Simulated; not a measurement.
# Is this BPdRu3 stable against decomposition?

Computed with an electronic-structure code, DFT PBE, scalar-relativistic, plane waves, PAW. All cells share a 420 eV cutoff and Γ-centred k meshes spaced at most about 0.3 Å⁻¹ (about 0.25 or finer for metals, 2π included). No spin polarisation.

The zero of energy is the elements' standard structures at the same level; no fitted shifts are applied.

These are static total energies at zero pressure.

The competitors are the elements and 11 reference phases of this chemical system (from databases or known types, among them B2Pd5, B2Ru, B3Pd16, B3Ru2, B3Ru7, B8Ru11, BPd2, BPd3), relaxed at the same level; other known phases may be missing.

The candidate was reached from: MgTlF3 type (Pm-3m).

```yaml
crystal:
  lattice:
    - [4.05405, 0.00000, 0.00000]
    - [0.00000, 4.05405, 0.00000]
    - [0.00000, 0.00000, 4.05405]
  atoms:
    - { symbol: B, position: [0.00000, 0.00000, 0.00000] }
    - { symbol: Ru, position: [0.50000, 0.00000, 0.00000] }
    - { symbol: Ru, position: [0.00000, 0.50000, 0.00000] }
    - { symbol: Ru, position: [0.00000, 0.00000, 0.50000] }
    - { symbol: Pd, position: [0.50000, 0.50000, 0.50000] }
```

Task: Where does it stand against these competitors?

Result: Not stable. Its formation energy is 0.264 eV/atom. The lowest competing mixture at this composition is this:

```tsv
phase	space group	source	share of atoms	ΔE_f (eV/atom)
Ru	-	element	0.5111	0.000
BPd3	Pnma (No. 62)	COD	0.2667	-0.262
B3Ru2	P6_3/mmc (No. 194)	COD	0.2222	-0.330
```

The mixture lies at -0.143 eV/atom, and the candidate lies 0.41 eV/atom above it. The candidate matches no cell in the subsets of the Crystallography Open Database and the Materials Project at hand. A phase this far over the hull is unlikely to be made. It has the antiperovskite type.
